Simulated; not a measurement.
The following input was run with an electronic-structure code.

```yaml
crystal:
  lattice:
    - [3.6898757238, 0.0187649218, -0.0713495127]
    - [-1.8286869629, 3.2048970666, 0.0713587646]
    - [-0.15468104, 0.0893283006, 8.0109310616]
  atoms:
    - { symbol: Nb, position: [-0.0083532911, 0.0083532911, 0.4967355816] }
    - { symbol: Nb, position: [-0.0068539748, 0.0068539748, -0.0109859457] }
    - { symbol: Sb, position: [0.6875654055, 0.3124345945, 0.7626862964] }
    - { symbol: Sb, position: [0.3276418605, 0.6723581395, 0.2515640677] }
basis:
  ecutwfc: 420
kpoints:
  mp_grid: { grid: [12, 12, 6] }
hamiltonian:
  xc: pbe
scf:
  occupations: { method: gaussian, width: 0.1 }
output:
  forces: true
  stress: true
  eigenvalues: true
  populations: true
```

It can be run as
```bash
dft run input.yaml --threads 1 --pin off --backend cpu --events-out ev --progress --plain --runs-dir out  # memory cap (--max-ram) not shown
```

Theory: DFT PBE, scalar-relativistic, plane waves, PAW.

Abridged output (final results; tables in files aren't shown):

```
SCF 1 converged in 7 iterations: F = -22073.406851 eV  dr2 = 1.84e-8
SCF converged after 7 iterations
Free energy (F): -22073.406851 eV
Harris-Foulkes:  -22073.406851 eV  (|F-HF|=9.46e-9)
Internal energy: -22073.396328 eV  (E = F + TS)
E sigma→0 (E₀):  -22073.401589 eV
Entropy (-TS):   -0.010522 eV (-2.631 meV/atom)
Fermi energy:    13.227160 eV
--- Per-component energies (eV) ---
  E_band       = -506.896199
  E_kinetic    = 1193.818770
  E_local      = -4574.340055  (includes V_loc(G=0)·N_el)
  E_nonlocal   = 969.368315
  E_hartree    = 1864.195954
  E_xc         = -623.607473
  E_vxc        = -612.980500  (∫ρ·V_xc dr)
  E_paw        = -15302.051698  (= ΣΔE_a)
  E_vpaw       = -1211.155461  (= ΣTr[D̂ρ^β])
  E_aug_tail   = 0.000011  (compensation charges beyond the density's cutoff)
  E_ewald      = -5600.780153
  E_smearing   = -0.010522  (= −TS)
--- Forces (eV/Å), atoms counted from 1 ---
  atom   1  Nb     0.34736459    -0.20057554     0.26169765
  atom   2  Nb     1.07900135    -0.62296663     1.50589895
  atom   3  Sb    -1.45730387     0.84137448    -1.69448429
  atom   4  Sb     0.03093890    -0.01783283    -0.07309406
--- Stress (GPa, compression-positive) ---
       -7.071047      -2.065988       5.650536
       -2.065988      -9.456413      -3.262822
        5.650536      -3.262822     -10.750454
  P = ⅓ Tr σ = -9.0926 GPa (-90.926 kbar)
--- Band table (eV; the first three rows and the last of 436) ---
  k-point 0: bands = ["-42.1283", "-42.0434", "-18.2412", "-18.1738", "-18.1119", "-18.0958", "-18.0903", "-18.0382", "-15.5284", "-15.5259", "-15.5150", "-15.5148", "-15.5047", "-15.5001", "-15.4882", "-15.4782", "-15.4779", "-15.4690", "2.0140", "3.1933", "7.5601", "11.0393", "11.6127", "11.6506", "12.2175", "12.8885", "13.0496", "13.2733", "13.2933", "13.8353", "13.9756", "14.0074", "15.6539", "15.6632"]
  k-point 1: bands = ["-42.1283", "-42.0434", "-18.2394", "-18.1755", "-18.1119", "-18.0958", "-18.0903", "-18.0382", "-15.5282", "-15.5256", "-15.5160", "-15.5155", "-15.5031", "-15.4997", "-15.4882", "-15.4785", "-15.4783", "-15.4692", "2.0729", "3.0854", "7.7677", "10.6884", "11.6531", "11.7065", "12.3926", "12.7670", "12.9175", "13.2980", "13.3308", "13.7469", "13.8927", "13.9104", "15.9084", "15.9283"]
  k-point 2: bands = ["-42.1283", "-42.0434", "-18.2357", "-18.1792", "-18.1119", "-18.0959", "-18.0903", "-18.0381", "-15.5276", "-15.5249", "-15.5180", "-15.5164", "-15.5000", "-15.4989", "-15.4883", "-15.4799", "-15.4786", "-15.4694", "2.2408", "2.8264", "8.3206", "9.9386", "11.8055", "11.8648", "12.4925", "12.5337", "12.7720", "13.3341", "13.4236", "13.5492", "13.7337", "13.7482", "16.4873", "16.5409"]
  k-point 435: bands = ["-42.1205", "-42.0352", "-18.2368", "-18.2062", "-18.1918", "-18.1763", "-18.1408", "-18.0695", "-15.5296", "-15.5193", "-15.5045", "-15.4967", "-15.4945", "-15.4879", "-15.4780", "-15.4758", "-15.4637", "-15.4527", "4.1941", "4.3426", "8.2724", "8.5045", "10.1371", "10.3335", "11.6551", "11.7255", "11.9353", "12.1093", "14.8970", "14.9229", "14.9805", "14.9886", "15.9943", "16.2518"]
--- Löwdin populations: 4 sites ---
  site symbol q [e]
     0     Nb     12.9839
     1     Nb     13.0417
     2     Sb     14.8549
     3     Sb     14.9011
  spilling = 0.003899 (of n_electrons = 56.000000)
```

Self-consistency was reached.

Run time: the PBE single point behind this (4 atoms in its input) took 2.1 min of wall time on one thread (processor not recorded). The program was a development build.
